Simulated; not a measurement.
EuZn8Bi3As8: frames of a relaxation, 1 Eu, 3 Bi on the 4 sites of Eu, cell and atoms relaxed

Computed with a plane-wave PAW code (scalar-relativistic, PAW set soft_2): PBE, collinear spin, 420 eV cutoff, k-mesh 4×3×3.

Positions in Å and forces in eV/Å; free energies count from the last frame, each frame in a plane-wave basis chosen at its own cell.

```
20
Lattice="0.000 0.000 -7.434 -4.177 7.234 0.000 8.353 0.000 0.000" Properties=species:S:1:pos:R:3:forces:R:3 pbc="T T T" step=1 dE=0.321eV
As    2.101    1.192   -1.942   -0.198    0.026   -0.013
As    0.004    4.811   -1.961   -0.022   -0.146   -0.003
As    6.299    1.205   -1.948    0.044    0.220   -0.093
As    4.187    4.818   -1.964   -0.065    0.023    0.138
As   -0.006    2.414   -5.460    0.115   -0.027   -0.140
As   -2.082    6.033   -5.468   -0.386   -0.046   -0.057
As    4.216    2.397   -5.464   -0.225    0.186   -0.012
As    2.066    5.971   -5.494    0.225    0.157    0.075
Bi   -2.082    3.613   -7.456   -0.078    0.088    0.011
Bi   -0.023    0.003   -7.451    0.007   -0.058    0.065
Bi    2.057    3.588   -7.402    0.058    0.030   -0.099
Eu    4.198    0.017   -7.444   -0.058   -0.077    0.027
Zn    2.085    1.216   -4.714    0.089   -0.047    0.214
Zn   -0.041    4.833   -4.741    0.069   -0.037    0.342
Zn    6.277    1.206   -4.762    0.008   -0.252    0.332
Zn    4.138    4.797   -4.744    0.189    0.095    0.126
Zn    0.031    2.399   -2.713    0.005    0.048   -0.107
Zn   -2.093    6.023   -2.746    0.054   -0.003   -0.222
Zn    4.153    2.409   -2.705    0.131   -0.038   -0.257
Zn    2.076    6.053   -2.675    0.037   -0.144   -0.329
```

```
20
Lattice="-0.318 0.183 -7.334 -4.274 7.317 -0.357 8.475 -0.042 0.358" Properties=species:S:1:pos:R:3:forces:R:3 pbc="T T T" step=12 dE=0.000eV
As    2.124    1.193   -1.851   -0.001   -0.002    0.002
As   -0.010    4.803   -2.050   -0.002    0.002    0.001
As    6.403    1.195   -1.693   -0.002   -0.001    0.002
As    4.193    4.849   -1.823    0.004   -0.002    0.001
As   -0.312    2.598   -5.516   -0.005    0.003    0.000
As   -2.524    6.253   -5.644    0.002    0.000   -0.002
As    3.891    2.644   -5.290    0.003   -0.002    0.000
As    1.755    6.254   -5.487    0.000    0.003   -0.003
Bi   -2.455    3.839   -7.515    0.001   -0.002    0.001
Bi   -0.321    0.178   -7.336    0.000    0.002   -0.001
Bi    1.783    3.814   -7.336   -0.002   -0.001   -0.001
Eu    3.917    0.156   -7.158    0.001    0.000    0.001
Zn    1.799    1.380   -4.544   -0.005    0.004    0.005
Zn   -0.393    5.048   -4.743    0.001   -0.004   -0.001
Zn    6.001    1.401   -4.387    0.003    0.002   -0.001
Zn    3.852    5.045   -4.506   -0.004    0.001    0.003
Zn    0.027    2.401   -2.833    0.005   -0.001   -0.002
Zn   -2.120    6.045   -2.951   -0.003    0.001    0.001
Zn    4.272    2.400   -2.597   -0.002    0.001    0.001
Zn    2.082    6.069   -2.793    0.006   -0.005   -0.007
```

Caveats: 4f shell without a U, which puts 4f levels too near the Fermi level; open f or d shells may hold a state above the lowest.

Timing: the PBE cell relaxation behind this (20 atoms in its input) took 16 min on 8 threads of Intel Xeon Platinum 8488C (Sapphire Rapids), with a peak memory of 4.5 GiB. Launch command: `dft run input.yaml --threads 8 --pin off --max-ram 14336MiB --backend cpu --events-out ev --progress --plain --runs-dir out`. The host was shared with other jobs. The program was a development build.
